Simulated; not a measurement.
Values for one crystal, relaxed and computed with LDA (plane waves, PAW); other levels are named.

| Item | Value |
|---|---|
| Volume per atom | 21.73 Å³ |
| Band gap | 0.67 eV (smallest direct gap 0.67 eV) |
| Dynamical stability on the path | unstable, down to 17i cm⁻¹ |
| Valence-band maximum | on the Γ–X line, 94 % of the way from Γ |
| Young's modulus | 80.6 GPa |
| Conduction-band minimum | on the Γ–X line, 95 % of the way from Γ (4 equivalent valleys) |
| Elastic constants (relaxed ions, GPa) | C11 = 151, C12 = 65.6, C13 = 42.3, C33 = 86.1, C44 = 15.2, C66 = 71.8 |

Which of these materials gives this?
A. SiO2, rutile
B. LaBiS2O, P4/nmm (Pearson symbol tP10)
C. ZnO, wurtzite
D. WO3, ReO3 type

B, LaBiS2O, P4/nmm (Pearson symbol tP10)

The workflow started from a Materials Project entry (that database holds measured and hypothetical structures alike); the Crystallography Open Database copy checked does not list it. Whether it is the stable phase at ambient conditions was not checked. The cell was relaxed with LDA under the symmetry of its start. A crystal of weakly bound layers computed without a dispersion correction: the cell and the soft elastic constants depend strongly on that. Scalar-relativistic: spin–orbit coupling is off unless named, which matters more the heavier the elements.

Potentials: the earlier of the program's two PAW sets. The files were generated under PBE; for other functionals the program regenerates the frozen cores, and for LDA and PBEsol the local potential too.
